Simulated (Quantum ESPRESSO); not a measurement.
K$_{2}$LiAlF$_{6}$, space group Fm-3m (No. 225):

```xyz
10
Lattice="0.0000 3.9210 3.9210 3.9210 0.0000 3.9210 3.9210 3.9210 0.0000" Properties=species:S:1:pos:R:3 pbc="T T T"
K      1.9605     1.9605     1.9605
K      5.8815     5.8815     5.8815
Li     3.9210     3.9210     3.9210
Al     0.0000     0.0000     0.0000
F      1.8352     3.9210     3.9210
F      3.9210     1.8352     3.9210
F      6.0068     3.9210     3.9210
F      3.9210     6.0068     3.9210
F      3.9210     3.9210     1.8352
F      3.9210     3.9210     6.0068
```
The cell was made here from an entry of the Crystallography Open Database (unchecked): atoms relaxed with PBE in the measured cell (PBE without dispersion, pw.x of a modified build of Quantum ESPRESSO, symmetry kept).  Stability against distortions was not tested.

```csv
site,Wyckoff letter,site symmetry
K,c,-43m
Li,b,m-3m
Al,a,m-3m
F,e,4mm
```

Cores are frozen. Against all-electron runs on small test molecules, this scheme's |Vzz| missed by −6 to +4 % (−29 % in KF) on F.

**Question.** Where does symmetry force the field gradient to vanish or to be axial, and what does the PAW reconstruction of the field gradient on a scalar-relativistic PBE ground state (Quantum ESPRESSO, JTH datasets) give?

**Answer.** 
```json
[
 {"site": "K", "by symmetry": "vanishes (cubic site)", "Vzz (a.u.)": "0", "η_Q": "–"},
 {"site": "Li", "by symmetry": "vanishes (cubic site)", "Vzz (a.u.)": "0", "η_Q": "–"},
 {"site": "Al", "by symmetry": "vanishes (cubic site)", "Vzz (a.u.)": "0", "η_Q": "–"},
 {"site": "F", "by symmetry": "axial, η = 0 (an axis of order 3 or more)", "Vzz (a.u.)": "0.748", "η_Q": "0.00"}
]
```
